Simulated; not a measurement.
The relaxed structure here is a generated cell of Ti: the first start was made by placing the elements on the sites of a structure type, and the end was not matched to a known phase here, so it may be hypothetical. Known forms of Ti include space group No. 194.

The end point of a relaxation of Ti. Space group Fm-3m (No. 225), fcc (Cu type). The numbers are results of r2SCAN (plane waves to 500 eV, PAW, scalar-relativistic), not measurements.

```cif
data_Ti
_chemical_formula_sum 'Ti1'
_space_group_name_H-M_alt 'P 1'
_space_group_IT_number 1
_cell_length_a 2.90655
_cell_length_b 2.90655
_cell_length_c 2.90655
_cell_angle_alpha 60.000
_cell_angle_beta 60.000
_cell_angle_gamma 60.000
loop_
_space_group_symop_operation_xyz
  'x, y, z'
loop_
_atom_site_label
_atom_site_type_symbol
_atom_site_fract_x
_atom_site_fract_y
_atom_site_fract_z
_atom_site_occupancy
Ti1 Ti 0.00000 0.00000 0.00000 1
```

| Item | Value |
|---|---|
| Volume per atom | 17.36 Å³ |
| Band gap | zero (metallic) |
| Density of states at the Fermi level | about 1.7 states/eV/atom (0.05 eV Fermi–Dirac broadening, 19×19×19 k-mesh) |
| Shortest distances | Ti–Ti 2.91 Å |
| k-mesh | 19×19×19 |

Band energies at high-symmetry points (eV from the Fermi level; labels of this space group; no spin-orbit coupling), from −5 eV up to 2.5 eV:

| point | energies |
|---|---|
| Γ | 1.00 1.00 1.00 |
| X | -2.65 -1.77 |
| U | -1.74 -1.29 0.66 |
| K | -1.74 -1.29 0.66 |
| L | -2.70 0.46 0.93 0.93 |
| W | -1.56 -0.41 -0.41 2.39 |

No spin polarisation in the result.

The run could not lose the symmetry of its start: the end is stationary, and may be a saddle point rather than a minimum.
